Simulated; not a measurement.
# Property card for two-dimensional Se

Se:
```yaml
crystal:
  lattice:
    - [3.70558, 0.00000, 0.00000]
    - [-1.85279, 3.20913, 0.00000]
    - [0.00000, 0.00000, 33.00000]
  atoms:
    - { symbol: Se, position: [0.66667, 0.33333, 0.45260] }
    - { symbol: Se, position: [0.00000, 0.00000, 0.50000] }
    - { symbol: Se, position: [0.33333, 0.66667, 0.54740] }
```
Free-standing layer in the xy plane with vacuum along z and no interaction between images.

Method: r²SCAN+D4 (plane waves, PAW). Lattice and atoms are relaxed at this level; other levels are named.

**Structure**

```yaml
In-plane lattice: a = 3.706 Å
distance_between_the_outermost_nuclei: 3.13 Å
```

**Electronic structure**

```yaml
band_gap: 0.89 eV (indirect)
valence_band_maximum: on the K–Γ line, 70 % of the way from K
conduction_band_minimum: at Γ
Ionisation potential (Kohn–Sham): 5.74 eV
Electron affinity (Kohn–Sham): 4.84 eV
Electron effective mass, in the valley at Γ: 0.11 mₑ
Hole effective mass, in the valley on the K–Γ line, 70 % of the way from K: 0.76 along x, 0.53 along y (mₑ)
Electron effective mass with spin–orbit coupling, in the valley at Γ: 0.11 mₑ
Hole effective mass with spin–orbit coupling, in the valley on the K–Γ line, 70 % of the way from K: 0.78 along x, 0.60 along y (mₑ)
Gap with spin–orbit coupling: 0.84 eV
HSE06 gap on the r²SCAN+D4 cell: 1.13 eV
HSE06 ionisation potential: 5.90 eV
```

Space group P-3m1 (α-tellurene (1T)-type). The layer was typed in or built on a layer type; whether it exists free-standing was not checked. The cell was relaxed with r²SCAN+D4 under the symmetry of its start; its stability against distortions is not shown here. The hole masses are for the valley at k = (−0.10, 0.20, 0) in fractional coordinates, one of six equivalent ones. Its principal axes are tilted against x and y, so these are not its principal masses, and some of the other valleys have other values along x and y. Spin–orbit coupling is left out wherever it is not named.

Potentials: the later of the program's two PAW sets.
